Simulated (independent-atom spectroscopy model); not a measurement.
**X-ray reflectivity of Rh / MgO**

Calculated: specular X-ray reflectivity by Parratt recursion with Névot-Croce roughness and Henke factors; no beam divergence or background; θ is the grazing angle of incidence, not 2θ. Photon energy 10000 eV; layers from the top.

```tsv
layer	density (g/cm³)	thickness (nm)	roughness of its top (nm)
Rh	11.36	38	0.53
MgO	3.58	substrate	0.24
```

| θ (°) | log₁₀ R |
| --- | --- |
| 0.07 | -0.01 |
| 0.09 | -0.01 |
| 0.11 | -0.02 |
| 0.13 | -0.02 |
| 0.15 | -0.02 |
| 0.17 | -0.03 |
| 0.19 | -0.03 |
| 0.21 | -0.03 |
| 0.23 | -0.04 |
| 0.25 | -0.05 |
| 0.27 | -0.05 |
| 0.29 | -0.06 |
| 0.31 | -0.08 |
| 0.33 | -0.10 |
| 0.35 | -0.15 |
| 0.37 | -0.33 |
| 0.39 | -0.56 |
| 0.41 | -1.03 |
| 0.43 | -0.88 |
| 0.45 | -1.19 |
| 0.47 | -1.49 |
| 0.49 | -1.19 |
| 0.51 | -1.55 |
| 0.53 | -1.98 |
| 0.55 | -1.51 |
| 0.57 | -1.63 |
| 0.59 | -2.34 |
| 0.61 | -2.03 |
| 0.63 | -1.76 |
| 0.65 | -2.04 |
| 0.67 | -2.83 |
| 0.69 | -2.23 |
| 0.71 | -2.02 |
| 0.73 | -2.33 |
| 0.75 | -3.19 |
| 0.77 | -2.50 |
| 0.79 | -2.25 |
| 0.81 | -2.51 |
| 0.83 | -3.44 |
| 0.85 | -2.84 |
| 0.87 | -2.48 |
| 0.89 | -2.63 |
| 0.91 | -3.43 |
| 0.93 | -3.29 |
| 0.95 | -2.73 |
| 0.97 | -2.75 |
| 0.99 | -3.30 |
| 1.01 | -3.99 |
| 1.03 | -3.04 |
| 1.05 | -2.89 |
| 1.07 | -3.22 |
| 1.09 | -4.57 |
| 1.11 | -3.47 |
| 1.13 | -3.09 |
| 1.15 | -3.21 |
| 1.17 | -3.98 |
| 1.19 | -4.15 |
| 1.21 | -3.36 |
| 1.23 | -3.28 |
| 1.25 | -3.69 |

The reflectivity stays below one half from 0.37° on. Away from its ends the grid shows 11 minima deeper than 0.02 in log₁₀ R, and log₁₀ R is -3.7 at 1.25°.
